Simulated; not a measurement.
AlB$_{2}$ (space group P6/mmm)

```
CELL_PARAMETERS angstrom
      3.00790     0.00000     0.00000
     -1.50395     2.60492     0.00000
      0.00000     0.00000     3.28978
ATOMIC_POSITIONS crystal
  Al 0.00000 0.00000 0.00000
  B  0.66667 0.33333 0.50000
  B  0.33333 0.66667 0.50000
```

The slice is a (0001) plane (indices of the conventional cell) through the point (0.333, 0.667, 0.500) (fractional), spanned by u = [110] and v = [1 -1 0] in vectors of this cell: u (3.01 Å) and v (5.21 Å, at 90° to u). It covers one period; positions are fractions (u, v).

Calculation: PBE (plane waves to 420 eV, PAW, scalar-relativistic). k mesh 18×18×14. Near the nuclei the fields are pseudised (PAW); where an atom keeps semicore shells as valence, they peak there. AlB2 was relaxed with its symmetry unable to fall.

Task: What is the ELF at the midpoint of the shortest B–B line in this plane (1.74 Å)?

Result: 0.9.

Task: What is the valence density on the shortest B–B line in this plane (1.74 Å), at its midpoint?

Result: 0.86 e/Å³.

Task: The ELF has a maximum in the middle third of the B–B line. Where, and how high?

Result: 0.89, 0.9 Å from B.

Task: Predict the map of the valence electron density on the slice.

Result: 
```
v \ u  0.00  0.17  0.33  0.50  0.67  0.83
-----  ----  ----  ----  ----  ----  ----
0.94   -0.2   0.0  -0.1  -0.2  -0.1   0.0
0.84   -0.3  -0.2  -0.1  -0.6  -0.1  -0.2
0.75   -0.7  -0.5  -0.2  -0.1  -0.2  -0.5
0.66   -0.9  -0.6  -0.3  -0.1  -0.3  -0.6
0.56   -0.6  -0.5  -0.2  -0.2  -0.2  -0.5
0.47   -0.2  -0.2  -0.1  -0.4  -0.1  -0.2
0.38   -0.3   0.0  -0.1  -0.2  -0.1   0.0
0.28   -0.2  -0.2  -0.4  -0.6  -0.4  -0.2
0.19   -0.1  -0.3  -0.6  -0.8  -0.6  -0.3
0.09   -0.1  -0.2  -0.5  -0.7  -0.5  -0.2
0.00   -0.6  -0.1  -0.3  -0.4  -0.3  -0.1
```

Values: log₁₀ of the valence density in e/Å³. The scale is logarithmic, as a density can span decades between atoms and voids.
